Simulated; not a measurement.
Data:

NbAs (NbAs type, space group I4_1md)

```
NbAs
1.0
   -1.73679     1.73679     5.87436
    1.73679    -1.73679     5.87436
    1.73679     1.73679    -5.87436
Nb As
2 2
Cartesian
  0.00000   0.00000  11.73566
  0.00000   1.73679   2.92412
  0.00000   0.00000   4.90052
  1.73679   0.00000   1.96335
```

The volume is varied about the relaxed value V₀ at fixed cell shape. The atoms relax within the cell's symmetry.

Calculation: PBE (plane waves to 420 eV, PAW, scalar-relativistic). k mesh 19×19×19 (Γ-centred), Fermi-Dirac smearing 0.05 eV. E stands for the smeared free energy. Compression counts positive. With the shape held, the modulus is that of even scaling; a crystal free to change shape is softer. At this level the bands of NbAs touch or barely overlap. NbAs is run without spin polarisation. NbAs was relaxed with its symmetry unable to fall. Relaxed NbAs has the space group of a phase filed in the COD or a table of measured cells, and wasn't matched to it further. The zero of ΔE is the relaxed starting cell.

The scan covers V/V₀ from 0.840 to 1.160 in 9 points.

Question: What is ΔE at V/V₀ = 1.160?

Answer: 176 meV/atom.

Question: What pressure does the cell carry at V/V₀ = 0.840?

Answer: 41.8 GPa.

Question: What is ΔE at V/V₀ = 0.840?

Answer: 316 meV/atom.

(A scan under strain: stresses follow from slopes of the energy per volume, elastic moduli from its curvatures.)
